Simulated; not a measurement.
A trial cell of GaCo was relaxed with PBEsol (plane waves to 420 eV, PAW, scalar-relativistic).

Before: P4/nmm, origin choice 1 (No. 129), tP4; a = b = 3.4158 Å, c = 4.3042 Å, α = β = γ = 90.00°.

After relaxation:

Simulated powder pattern, Co Kα, λ = 1.79026 Å (kinematic, ideal powder, no thermal factors, no anomalous dispersion; the 24 strongest lines at most, above 1 %, up to 2θ = 90°):

```csv
2θ (°),I/Imax (%)
52.94,100
78.16,16
```

### Question
Identify the relaxed structure from its pattern: crystal system, space group and cell.

### Answer
Cubic, Pm-3m (No. 221), cP2, CsCl type; a = 2.840 Å, b = 2.840 Å, c = 2.840 Å, α = 90.00°, β = 90.00°, γ = 90.00°. Sites: Ga 1b (0.500, 0.500, 0.500); Co 1a (0.000, 0.000, 0.000).

### Question
Index the strongest lines.

### Answer
36.74° (100), 52.94° (110), 66.18° (111), 78.16° (200), 89.62° (210).

No spin polarisation in the result: the starting moments vanished. A magnetic state may lie lower.

The run could not lose the symmetry of its start; a randomly shaken copy of 4 atoms returns to this structure.
